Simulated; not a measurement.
Au (fcc (Cu type)), relaxed and computed with several functionals (plane waves, PAW). Much of their spread follows the volume that each gives.

```csv
functional,V (Å³/atom),B₀ by P(V) fit (GPa)
LDA,16.56,?
PBEsol,17.00,174
r²SCAN,17.53,153
PBE,17.96,139
```

Q: Fit a straight line to ln B₀ against ln V and predict the withheld value.

A: Least squares on the 3 shown rows: ln B₀ = -4.09 × ln V + (16.746), with a scatter of 0 %. For LDA this gives 194. The run itself gave 194, within the scatter.

All cells were relaxed under the symmetry of their starts (and spin orders); stability against distortions was not tested throughout. Spin–orbit coupling is left out wherever it is not named.

Potentials: the earlier of the program's two PAW sets. The files were generated under PBE; for other functionals the program regenerates the frozen cores, and for LDA and PBEsol the local potential too.

The program is a plane-wave DFT code.
